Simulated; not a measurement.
A starting guess for YN:

```xyz
6
Lattice="5.7000 0.0000 0.0000 -2.8500 4.9363 0.0000 0.0000 0.0000 4.5994" Properties=species:S:1:pos:R:3 pbc="T T T"
Y      2.8500     0.0000     0.0000
Y      1.4250     2.4682     0.0000
Y     -1.4250     2.4682     0.0000
N      0.0000     0.0000     0.0000
N      0.0000     3.2909     2.2997
N      2.8500     1.6454     2.2997
```

### Question
What pressure does PBE in a plane-wave PAW code find here?

### Answer
-12.3 GPa.

### Question
Cell and atoms are relaxed under the start's symmetry. What changes?

### Answer
The volume shrinks by 20.2 % and the energy changes by -1426 meV/atom; space group P6/mmm. Structure at the end of this first relaxation, on a coarse k-mesh:
```xyz
6
Lattice="6.0432 0.0000 0.0000 -3.0216 5.2336 0.0000 0.0000 0.0000 3.2654" Properties=species:S:1:pos:R:3 pbc="T T T"
Y      3.0216     0.0000     0.0000
Y      1.5108     2.6168     0.0000
Y     -1.5108     2.6168     0.0000
N      0.0000     0.0000     0.0000
N      0.0000     3.4890     1.6327
N      3.0216     1.7445     1.6327
```

A made-up cell: these elements were put on the sites of a structure type; neither database checked (COD, Materials Project) lists it. COD files the formula under space group No. 225. Whether it is the stable phase at ambient conditions was not checked. The PBE relaxation kept the symmetry of its start; its stability against distortions is not shown here. The run is not spin-polarised.

Potentials: the later of the program's two PAW sets.
